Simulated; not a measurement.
VCu3Se4 in space group P-43m (No. 215; V on 1a, Cu on 3d, Se on 4e) at seven volumes, DFT-r²SCAN with PAW potentials, atoms relaxed at each in a fixed cubic cell. One row is withheld.

| V (Å³/atom) | P (GPa) |
|---|---|
| 19.780 | 4.61 |
| 20.432 | 2.81 |
| 21.084 | 1.29 |
| 21.737 | 0.00 |
| 22.389 | -1.10 |
| 23.041 | -2.04 |
| 23.693 | ? |

Q: Fit the shown pressures and predict the withheld one.

A: P = (3/2)B₀(x^(7/2) − x^(5/2))[1 + (3/4)(B′ − 4)(x − 1)] with x = (V₀/V)^(2/3). Least squares on the six rows gives V₀ = 21.735 Å³/atom, B₀ = 39.7 GPa, B′ = 4.40. At V = 23.693, x = 0.9441 and P = -2.83 GPa. The run itself gave -2.84 GPa.

The first step of the workflow began from a Materials Project structure, measured or hypothetical; the Crystallography Open Database copy checked does not list it. Its standing as an ambient phase is unchecked. The r²SCAN relaxation kept the symmetry of its start; whether a distortion lowers the energy is not shown. The run is not spin-polarised.

Potentials: the later of the program's two PAW sets.
